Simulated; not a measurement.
## Bi₂Te₃ at a changed volume: ²⁰⁹Bi NMR of the central transition

Cell: an entry of the Crystallography Open Database (COD), relaxed with PBE at fixed cell and then changed (volume scaled by 1.02, ions relaxed).

```yaml
crystal:
  lattice:
    - [2.20752, 1.27451, 10.23299]
    - [-2.20752, 1.27451, 10.23299]
    - [0.00000, -2.54903, 10.23299]
  atoms:
    - { symbol: Bi, position: [0.39958, 0.39958, 0.39958] }
    - { symbol: Bi, position: [0.60042, 0.60042, 0.60042] }
    - { symbol: Te, position: [0.00000, 0.00000, 0.00000] }
    - { symbol: Te, position: [0.21085, 0.21085, 0.21085] }
    - { symbol: Te, position: [0.78915, 0.78915, 0.78915] }
```

Sites (sets of like atoms) are named by element and the number of their first atom in this list.

Level of theory: DFT, PBE, plane waves and PAW, scalar-relativistic, 420 eV cutoff, Γ-centred 12×12×12 k-points, Fermi–Dirac smearing 0.02 eV.

²⁰⁹Bi has I = 9/2 and Q = -516.0 mb (Pyykkö 2018); at 16.4 T its Larmor frequency is ν₀ = 114.2 MHz (from the bare nuclear moment; shielding lowers the observed one by a per cent or two). Only the quadrupole interaction is simulated: positions count from each site's isotropic chemical shift, and shift anisotropy, dipolar and J coupling are left out.

Simulated pattern of one Bi site (static powder, Gaussian broadening 3 kHz):

```tsv
offset (kHz)	height
-39.06	1
-37.46	17
-35.85	70
-34.25	100
-32.64	78
-31.03	59
-29.43	50
-27.82	44
-26.22	41
-24.61	38
-23.01	36
-21.40	34
-19.79	33
-18.19	32
-16.58	31
-14.98	30
-13.37	30
-11.77	29
-10.16	29
-8.55	29
-6.95	28
-5.34	28
-3.74	28
-2.13	28
-0.53	26
1.08	23
2.69	23
4.29	23
5.90	24
7.50	25
9.11	27
10.71	29
12.32	31
13.92	35
15.53	41
17.14	55
18.74	71
20.35	50
21.95	12
23.56	1
```

Task: Which |C_Q| and η does the pattern imply?

Result: The pattern spans 55.4 kHz before broadening and its centre of gravity is at -10.6 kHz, which fixes P_Q; the places of the horns and steps fix η. That gives P_Q = 29.6 MHz, |C_Q| = 29.6 MHz and η = 0.00. The sign of C_Q can't be read from the pattern.

An axis of threefold or higher order runs through Bi, so V_zz lies along it and η is zero.

Spin–orbit coupling is left out, which by the program's warning shifts gradients at and beside heavy atoms such as Bi by some per cent, and by up to a factor of two. Newer work puts Q(²⁰⁹Bi) near −420 mb, which would lower these couplings by about a fifth. With a gap of 0.3 eV on this mesh, the gradients can still move by some per cent as the k-mesh gets denser.

Time and hardware: the run behind this (5 atoms in its input) took 3.5 min of wall time on one thread of Intel Xeon Platinum 8259CL (Skylake/Cascade Lake), with a peak memory of 1.5 GiB. Launch command: `dft run input.yaml --threads 1 --pin off --max-ram 3072MiB --backend cpu --events-out ev --progress --plain --runs-dir out`. The host was shared, so the time is rough. The program was a development build.
